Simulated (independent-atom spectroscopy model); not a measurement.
Line intensities are computed for a thin foil, without absorption or detector efficiency. Only a fixed set of main lines is modelled (Kα, Kβ; from Sc Lℓ, Lη, Lα, Lβ1-4,6,15, Lγ1-3; from Gd Mα and Mβ, which are rough), and Siegbahn partners within 80 eV are merged at their weighted mean. Lines under 0.5 % are left out. Conditions: 60 keV beam, spectrum up to 20 keV.

Q: Every element of the compound shows at least one peak. Which elements are present, and in what ratio?

```
energy (keV)  relative intensity
       1.582               100.0
       1.633                27.7
       3.335                 2.7
       3.606                0.91
       3.768                71.9
       4.029                32.1
       4.101                13.1
       4.173                0.57
       4.302                 9.6
       4.572                 4.4
       4.829                 2.7
       6.753                 1.9
       7.650                42.3
       8.607                 3.4
       8.709                17.7
       8.847                 4.4
       9.048                 7.3
      10.144                 3.2
      10.490                 1.9
```

In this model the signal per atom, relative to the largest, is 1.00 for the peak at 1.582, 0.479 for the peak at 3.768.

A: Lu₂Te₃. Assignments: 1.582 Lu Mα1,2, 1.633 Lu Mβ, 3.335 Te Lℓ, 3.606 Te Lη, 3.768 Te Lα1,2, 4.029 Te Lβ1, 4.101 Te Lβ3,4, 4.173 Te Lβ6, 4.302 Te Lβ2,15, 4.572 Te Lγ1, 4.829 Te Lγ2,3, 6.753 Lu Lℓ, 7.650 Lu Lα1,2, 8.607 Lu Lβ4, 8.709 Lu Lβ1, 8.847 Lu Lβ3, 9.048 Lu Lβ2,15, 10.144 Lu Lγ1, 10.490 Lu Lγ2,3. Intensity over signal per atom gives Lu 100.0/1.00 ≈ 100, Te 71.9/0.479 ≈ 150, in the ratio 2 : 3.
